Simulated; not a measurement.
**Relaxation of CuSn**

The calculation used DFT PBEsol, scalar-relativistic, plane waves, PAW. (420 eV cutoff, 12×12×10 k-mesh, Gaussian smearing of 0.10 eV, no spin polarisation)

What was changed: uniaxial strain along c, with a, b and atoms relaxed: -6.0 %.

Command:

```bash
dft run input.yaml --threads 1 --pin off --max-ram 2560MiB --backend cpu --events-out ev --progress --plain --runs-dir out
```

Input:

```yaml
crystal:
  lattice:
    - [4.1817819993, 0.0, 0.0]
    - [-2.0908909997, 3.6215294445, 0.0]
    - [0.0, 0.0, 4.6760338363]
  atoms:
    - { symbol: Cu, position: [0.0, 0.0, 0.0] }
    - { symbol: Cu, position: [0.0, 0.0, 0.5] }
    - { symbol: Sn, position: [0.3333333328, 0.6666666672, 0.25] }
    - { symbol: Sn, position: [0.6666666672, 0.3333333328, 0.75] }
basis:
  ecutwfc: 420
kpoints:
  mp_grid: { grid: [12, 12, 10] }
hamiltonian:
  xc: pbesol
scf:
  occupations: { method: gaussian, width: 0.1 }
output:
  forces: true
  stress: true
  eigenvalues: true
  write_density: true
  write_potential: true
  elf: true
  volumetric_format: npy
relax:
  adjacent_minimum: "off"
  f_tol: 0.008
  max_steps: 40
  cell: { stress_tol: 0.015, fix: [c, angles] }
```

F is the free energy. Steps run on the plane waves of an earlier cell, but the last one, and at times one on the way, on a freshly chosen basis, so a repeated geometry can differ a little in energy. The held parts of the cell keep their stress, so P needn't end at zero.

Steps:

| step | F − F(1) (eV) | largest force component (eV/Å) | V (Å³/atom) | P (GPa) |
| --- | --- | --- | --- | --- |
| 1 | 0.0000 | 0.000 | 17.704 | 3.98 |
| 2 | 0.0000 | 0.000 | 17.747 | 3.74 |
| 3 | 0.0000 | 0.000 | 17.741 | 3.77 |
| 4 | -0.0001 | 0.000 | 17.741 | 3.77 |

Relaxed structure:

```
CELL_PARAMETERS angstrom
4.18610 0.00000 0.00000
-2.09305 3.62527 0.00000
0.00000 0.00000 4.67603
ATOMIC_POSITIONS crystal
Cu 0.00000 0.00000 0.00000
Cu 0.00000 0.00000 0.50000
Sn 0.33333 0.66667 0.25000
Sn 0.66667 0.33333 0.75000
```

Symmetry: P6_3/mmc, No. 194, hexagonal system. The conventional cell has a = 4.186 Å, b = 4.186 Å, c = 4.676 Å, α = 90.00°, β = 90.00°, γ = 120.00°. Around Cu (site symmetry -3m) lie 2 Cu at 2.34 Å and 6 Sn at 2.68 Å. Sn (site symmetry -6m2) has 6 Cu at 2.68 Å as nearest neighbours.

The run converged. The run took 4.7 min on 1 thread of AMD EPYC 7R43 64-Core Processor (Zen 3) (shared host), peak memory 0.82 GiB.